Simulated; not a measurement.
Hypothetical Sc (diamond), energy against volume

hypothetical Sc (diamond), conventional cell a = b = c = 6.258 Å, α = β = γ = 90.00°. The calculation uses the primitive cell of 2 atoms, to which meshes and values per cell refer.

This relaxed cell (volume V₀) is scaled evenly in all directions, its shape held. Symmetry pins the atoms to their sites.

Method: PBEsol (plane waves to 420 eV, PAW, scalar-relativistic). k mesh 13×13×13 (Γ-centred), Fermi-Dirac smearing 0.05 eV. The energy includes the smearing's −TS. Compression counts positive. Sc is run without spin polarisation. Sc was placed on the diamond prototype; in this space group it isn't among the measured cells at hand, so it is a hypothetical phase, unless it forms under other conditions; the measured ambient cells at hand have space group No. 194. Sc was relaxed with its symmetry unable to fall. The zero of ΔE is the relaxed starting cell.

```tsv
V (Å³/cell)	ΔE (meV/atom)	P (GPa)
57.59	6	1.1
58.20	4	0.9
58.81	3	0.7
59.43	2	0.5
60.04	1	0.4
60.65	0	0.2
61.26	0	0.0
61.88	0	-0.2
62.49	1	-0.3
63.10	1	-0.4
63.71	2	-0.6
64.33	3	-0.7
64.94	5	-0.8
```

What the scan shows:

| Item | Result |
|---|---|
| Pressure at the smallest volume | 1.1 GPa |
| Energy cost of the largest compression | 6 meV/atom |
| Energy cost of the largest expansion | 5 meV/atom |
| Bulk modulus B₀ (third-order Birch-Murnaghan fit) | 15.7 GPa |
| Pressure derivative B₀′ (fit) | 4.6 |
| Equilibrium volume of the fit | 30.64 Å³/atom |
| Pressure for 5 % compression (fit) | 0.9 GPa |

(A scan under strain: stresses follow from slopes of the energy per volume, elastic moduli from its curvatures.)
